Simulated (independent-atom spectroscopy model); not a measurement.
## K₄Sr₂SnAs₄: electron backscattering and penetration

Material: K₄Sr₂SnAs₄, density 3.315 g/cm³ (from a DFT-relaxed cell). Monte Carlo simulation with 6000 electron tracks, free-atom Dirac elastic cross sections and the Joy-Luo stopping power; no straggling, secondaries or channelling.

Input settings:

```yaml
task: "sem"
elements: ["K", "Sr", "Sn", "As"]
counts: [4, 2, 1, 4]
density: 3.315   # g/cm^3
beam_energy: [2, 10, 20]   # keV
tilt: 70   # deg
```

Beam tilt 70° from the normal.

| beam (keV) | backscatter coefficient | mean exit energy / beam energy | depth holding 99 % of tracks (nm) | median deposition depth (nm) | radius holding 90 % of exits (nm) |
| --- | --- | --- | --- | --- | --- |
| 2 | 0.57 | 0.76 | 66 | 13 | 42 |
| 10 | 0.60 | 0.82 | 760 | 190 | 470 |
| 20 | 0.60 | 0.83 | 2400 | 620 | 1400 |

Run: 0.87 s of CPU time on 1 thread of Intel(R) Xeon(R) Processor @ 2.60GHz (shared host), peak memory 0.87 GiB.
